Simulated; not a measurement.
BaCuSF: what a change of total_charge, scf.max_iter does

Computed with a plane-wave PAW code (scalar-relativistic, PAW set soft_2): PBE+U (Cu 4 eV), no spin polarisation, 420 eV cutoff, k-mesh 6×6×4. These are the settings of the reference run.

Cell:

```cif
data_structure
_symmetry_space_group_name_H-M 'P 1'
_symmetry_Int_Tables_number 1
_cell_length_a 4.1410
_cell_length_b 4.1410
_cell_length_c 9.1017
_cell_angle_alpha 90.000
_cell_angle_beta 90.000
_cell_angle_gamma 90.000
_cell_volume 156.07
loop_
_atom_site_label
_atom_site_type_symbol
_atom_site_fract_x
_atom_site_fract_y
_atom_site_fract_z
_atom_site_occupancy
Ba1 Ba 0.50000 0.00000 0.32156 1
Ba2 Ba 0.00000 0.50000 0.67844 1
Cu1 Cu 0.50000 0.50000 0.00000 1
Cu2 Cu 0.00000 0.00000 0.00000 1
S1 S 0.50000 0.00000 0.85329 1
S2 S 0.00000 0.50000 0.14671 1
F1 F 0.50000 0.50000 0.50000 1
F2 F 0.00000 0.00000 0.50000 1
```

The reference run of this cell is solved again as a single point with these keys changed:

| key | reference run | changed run |
| --- | --- | --- |
| total_charge | not typed | 6 |
| scf.max_iter | not typed | 80 |

Task: How far do the results move?

Result: 

| quantity | reference run | changed run |
| --- | --- | --- |
| largest force (eV/Å) | 0.00 | 2.35 |
| gap on the mesh (eV) | 2.17 | 0.00 |

It took 24 iterations. The change was made on purpose as a fault (a charge that the system can't hold); the changed values aren't properties of BaCuSF.

Caveats: a single point, atoms not relaxed again; semilocal functionals make gaps too small and can close them.

Of two timed runs behind this (inputs of 8 atoms), the shorter took 7.8 s of wall time and the longer 22 s, on 8 threads of Arm Neoverse V1. For example: PBE+U cell relaxation, 22 s. Launch command: `dft run input.yaml --threads 8 --pin off --max-ram 14336MiB --backend cpu --events-out ev --progress --plain --runs-dir out`. The hosts were shared, and the program was a development build.
